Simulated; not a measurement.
This cell of Cu₃Au (Cu3Au type) is off equilibrium:

```
CELL_PARAMETERS angstrom
      7.46954     0.00000     0.00000
      3.73477     3.73477     0.00000
      0.00000     0.00000     3.73477
ATOMIC_POSITIONS crystal
  Cu 0.74107 0.51785 0.50000
  Cu 0.25893 0.48215 0.50000
  Cu 0.00000 0.50000 0.00000
  Cu 0.50000 0.50000 0.00000
  Cu 0.25893 0.00000 0.50000
  Cu 0.74107 0.00000 0.50000
  Au 0.00000 0.00000 0.00000
  Au 0.50000 0.00000 0.00000
```

All values below come from r2SCAN (plane waves to 500 eV, PAW, scalar-relativistic). k mesh 13×13×13 (Γ-centred), Fermi-Dirac smearing 0.05 eV. Compression counts positive. With partly filled bands, energies and forces of such displacements shift with the k mesh and the smearing. Cu3Au is run without spin polarisation. Cu3Au was relaxed with its symmetry unable to fall. Spin-orbit coupling is left out, though Au is heavy.

Predict the force on every atom, in eV/Å.


```json
[
 {"atom": "Cu1", "Fx": "0.000", "Fy": "-0.686", "Fz": "0.000"},
 {"atom": "Cu2", "Fx": "0.000", "Fy": "0.686", "Fz": "0.000"},
 {"atom": "Cu3", "Fx": "0.000", "Fy": "0.000", "Fz": "0.000"},
 {"atom": "Cu4", "Fx": "0.000", "Fy": "0.000", "Fz": "0.000"},
 {"atom": "Cu5", "Fx": "-0.686", "Fy": "0.000", "Fz": "0.000"},
 {"atom": "Cu6", "Fx": "0.686", "Fy": "0.000", "Fz": "0.000"},
 {"atom": "Au7", "Fx": "0.000", "Fy": "0.000", "Fz": "0.000"},
 {"atom": "Au8", "Fx": "0.000", "Fy": "0.000", "Fz": "0.000"}
]
```

What is the stress tensor (GPa)?


```
    0.5      0.0      0.0
    0.0      0.5      0.0
    0.0      0.0      0.6
```
The pressure, a third of the trace, is 0.6 GPa.

(A displaced cell: forces are minus the slopes of the energy, force constants its curvatures, and phonons follow from these.)
